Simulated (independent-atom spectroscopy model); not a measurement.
# Rb₃YP₂O₈: microprobe k-ratios

Material: Rb₃YP₂O₈, density 3.93 g/cm³ (from a DFT-relaxed cell). Simulated microprobe data: single-scattering Monte Carlo (8000 tracks, Dirac elastic cross sections, Joy-Luo stopping), k-ratios against notional pure-element standards, absorption on the way out, no fluorescence or Coster-Kronig feeding. H to Be give no line. Absorption of lines under 1 keV comes from tables that are poor there, so their k-ratios are uncertain by tens of per cent; lines near an edge of the matrix are ill-defined too.

Beam 10 keV at normal incidence, take-off angle 40°.

| line | mass share (%) | k-ratio | k / mass fraction | escaping fraction | mean depth (nm) |
| --- | --- | --- | --- | --- | --- |
| Rb Lα | 47.9 | 0.425 | 0.89 | 0.88 | 220 |
| Y Lα | 16.6 | 0.127 | 0.76 | 0.77 | 210 |
| P Kα | 11.6 | 0.103 | 0.89 | 0.79 | 210 |
| O Kα | 23.9 | 0.120 | 0.50 | 0.33 | 250 |

Run: 0.51 s of CPU time on 1 thread of Intel(R) Xeon(R) Processor @ 2.60GHz (shared host), peak memory 0.87 GiB. The time includes the standards where they had not yet been cached.
